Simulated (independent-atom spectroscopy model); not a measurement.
## X-ray reflectivity of La / Ag / Si

Simulated: specular X-ray reflectivity by Parratt recursion with Névot-Croce roughness and Henke factors; no beam divergence or background; θ is the grazing angle of incidence, not 2θ. Photon energy 8047.8 eV; layers from the top.

```
layer  density (g/cm³)  thickness (nm)  roughness of its top (nm)
   La             5.52            34.6                       0.92
   Ag             9.58            11.3                       0.36
   Si             2.33       substrate                       0.38
```

(θ (°), log₁₀ R): (0.070, -0.04), (0.090, -0.05), (0.110, -0.06), (0.130, -0.07), (0.150, -0.09), (0.170, -0.10), (0.190, -0.12), (0.210, -0.15), (0.230, -0.17), (0.250, -0.21), (0.270, -0.27), (0.290, -0.38), (0.310, -0.57), (0.330, -0.75), (0.350, -0.90), (0.370, -1.56), (0.390, -1.17), (0.410, -1.01), (0.430, -1.55), (0.450, -2.33), (0.470, -1.33), (0.490, -1.37), (0.510, -2.06), (0.530, -2.85), (0.550, -2.10), (0.570, -2.25), (0.590, -2.42), (0.610, -2.14), (0.630, -2.21), (0.650, -2.98), (0.670, -2.87), (0.690, -2.15), (0.710, -2.04), (0.730, -2.31), (0.750, -3.07), (0.770, -2.84), (0.790, -2.45), (0.810, -2.51), (0.830, -2.99), (0.850, -4.82), (0.870, -3.49), (0.890, -3.35), (0.910, -4.04), (0.930, -3.72), (0.950, -3.07), (0.970, -2.96), (0.990, -3.19), (1.010, -3.55), (1.030, -3.18), (1.050, -2.90)

The reflectivity stays below one half from 0.29° on. Away from its ends the grid shows 9 minima deeper than 0.02 in log₁₀ R, and log₁₀ R is -2.9 at 1.05°.
